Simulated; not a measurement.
**VPPbO₆: O-17 NMR of the central transition**

Cell: an entry of the Crystallography Open Database (COD), ions relaxed with PBE at fixed cell.

Space group P2_1/c (No. 14); a = 5.5016, b = 9.8959, c = 8.5094 Å, β = 90.47°.

| site | Wyckoff | site symmetry | x | y | z |
| --- | --- | --- | --- | --- | --- |
| V | 4e | 1 | 0.3387 | 0.5886 | 0.4119 |
| P | 4e | 1 | 0.6603 | 0.3900 | 0.2132 |
| Pb | 4e | 1 | 0.8622 | 0.6861 | 0.0763 |
| O13 | 4e | 1 | 0.0798 | 0.6340 | 0.3316 |
| O17 | 4e | 1 | 0.6904 | 0.5724 | 0.5269 |
| O21 | 4e | 1 | 0.5168 | 0.5269 | 0.2268 |
| O25 | 4e | 1 | 0.8813 | 0.4242 | 0.1121 |
| O29 | 4e | 1 | 0.2583 | 0.6623 | 0.6199 |
| O33 | 4e | 1 | 0.5054 | 0.7797 | 0.3609 |

One atom of each set is listed.

The numbers come from a DFT calculation (r2SCAN, plane waves and PAW, scalar-relativistic, 500 eV cutoff, Γ-centred 4×2×3 k-points, Fermi–Dirac smearing 0.02 eV).

O-17 has I = 5/2 and Q = -25.58 mb (Pyykkö 2018); at 16.4 T its Larmor frequency is ν₀ = 94.7 MHz. Only the quadrupole interaction is simulated: positions count from each site's isotropic chemical shift, and J coupling is left out, as are shift anisotropy and dipolar coupling, which fast spinning averages.

(1) Simulate the second-order pattern (fast magic-angle spinning, Gaussian broadening 0.2 kHz) of site O21 (1 P at 1.57 Å, 1 V at 1.96 Å, angle 126°; also 1 Pb at 2.79 Å).

## Answers

(1) The calculation gives C_Q = -5.67 MHz and η = 0.42, so ν_Q = 0.850 MHz and the centre of gravity lies at -22.7 ppm (-2.15 kHz).

```json
{"offset (kHz)": "-5.509", "height": "0"}
{"offset (kHz)": "-5.366", "height": "1"}
{"offset (kHz)": "-5.223", "height": "5"}
{"offset (kHz)": "-5.079", "height": "8"}
{"offset (kHz)": "-4.936", "height": "9"}
{"offset (kHz)": "-4.793", "height": "9"}
{"offset (kHz)": "-4.650", "height": "9"}
{"offset (kHz)": "-4.506", "height": "9"}
{"offset (kHz)": "-4.363", "height": "10"}
{"offset (kHz)": "-4.220", "height": "10"}
{"offset (kHz)": "-4.077", "height": "13"}
{"offset (kHz)": "-3.934", "height": "25"}
{"offset (kHz)": "-3.790", "height": "34"}
{"offset (kHz)": "-3.647", "height": "36"}
{"offset (kHz)": "-3.504", "height": "39"}
{"offset (kHz)": "-3.361", "height": "43"}
{"offset (kHz)": "-3.218", "height": "49"}
{"offset (kHz)": "-3.074", "height": "64"}
{"offset (kHz)": "-2.931", "height": "96"}
{"offset (kHz)": "-2.788", "height": "95"}
{"offset (kHz)": "-2.645", "height": "78"}
{"offset (kHz)": "-2.502", "height": "70"}
{"offset (kHz)": "-2.358", "height": "68"}
{"offset (kHz)": "-2.215", "height": "67"}
{"offset (kHz)": "-2.072", "height": "67"}
{"offset (kHz)": "-1.929", "height": "69"}
{"offset (kHz)": "-1.786", "height": "74"}
{"offset (kHz)": "-1.642", "height": "84"}
{"offset (kHz)": "-1.499", "height": "100"}
{"offset (kHz)": "-1.356", "height": "92"}
{"offset (kHz)": "-1.213", "height": "75"}
{"offset (kHz)": "-1.069", "height": "65"}
{"offset (kHz)": "-0.926", "height": "60"}
{"offset (kHz)": "-0.783", "height": "55"}
{"offset (kHz)": "-0.640", "height": "52"}
{"offset (kHz)": "-0.497", "height": "49"}
{"offset (kHz)": "-0.353", "height": "40"}
{"offset (kHz)": "-0.210", "height": "16"}
{"offset (kHz)": "-0.067", "height": "1"}
{"offset (kHz)": "0.076", "height": "0"}
```

At O21 V_zz points along the shorter of its two bonds, to P (within 11°).

The largest force is 0.6 eV/Å, so the atoms aren't at the calculated equilibrium and relaxing them would move these values.

The run took 65 s of wall time (4.2 min of CPU time) and 3.6 GiB at its peak, on 4 threads of Arm Neoverse V2 (aarch64; 8 cores open to the job, memory cap 8.0 GiB, no GPU), a shared host with a load of 0.4 a core.
